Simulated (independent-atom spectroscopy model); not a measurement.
# Na₂CrF₄: X-ray fluorescence

Material: Na₂CrF₄, density 3.195 g/cm³ (from a cell in the Crystallography Open Database). Calculated with the Sherman equation for a thick sample under monochromatic light: primary fluorescence only, ideal detector. Only a fixed set of main lines is modelled (Kα, Kβ; from Sc Lℓ, Lη, Lα, Lβ1-4,6,15, Lγ1-3; from Gd Mα and Mβ, which are rough), and Siegbahn partners within 80 eV are merged at their weighted mean. Lines under 1 keV or 0.3 % are left out.

Conditions: 12 keV photons, incidence 60°, take-off 40° from the surface.

```
energy (keV)  assignment  relative intensity  depth (μm)
       5.412    Cr Kα1,2               100.0          21
       5.947    Cr Kβ1,3                15.7          26
```

The depth is the 1/e sampling depth of each line in this geometry.

No peak is listed for Na, F: its lines are not excited, lie outside the range or fall under the cut.
